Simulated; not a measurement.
One crystal and one scan (generalised stacking-fault energy along a line) at two levels, PBE (plane waves to 420 eV, PAW, scalar-relativistic) and r2SCAN (plane waves to 500 eV, PAW, scalar-relativistic), each from its own relaxed cell and on its own mesh.

The crystal is BN (wurtzite); the crystal slips on the (0001) plane, glide cut by s times a lattice vector of 4.42 Å, atoms relaxing along the normal only, γ being the energy change per area.

E is the zero-smearing estimate. BN was relaxed with its symmetry unable to fall. Faults lie only 12.6 Å apart, and holding the cell height raises γ above its relaxed value. Faults lie only 12.7 Å apart, and holding the cell height raises γ above its relaxed value. Some relaxations began with atoms very close together and may have settled on another branch. Both scans cover s from 0.000 to 0.917.

```csv
quantity,run 1,run 2
Lattice constant a (Å),2.555,2.544
Lattice constant c (Å),4.225,4.208
Relaxed volume (Å³/atom),5.97,5.90
Highest computed γ on the line (J/m²),14.21,15.06
"γ at the local minimum along the line, s = 0.333 (mJ/m²)",-204,-228
"Lower barrier from zero shift into that minimum (unstable fault energy, highest computed point) (J/m²)",3.28,3.41
Steepest slope dγ/d(shift) before the first maximum (spline) (GPa),82,85
```

Problem. Which run is which level?

Solution. Run 1 is PBE, run 2 is r2SCAN. PBE gives the higher value for: lattice constant a; lattice constant c; relaxed volume; γ at the local minimum along the line, s = 0.333. PBE gives the lower value for: highest computed γ on the line; lower barrier from zero shift into that minimum; steepest slope dγ/d(shift) before the first maximum. Both give the same position of the highest point: s = 0.667.

(The slope of γ gives the shear force per area between the displaced halves; near zero shift its curvature is an elastic stiffness.)
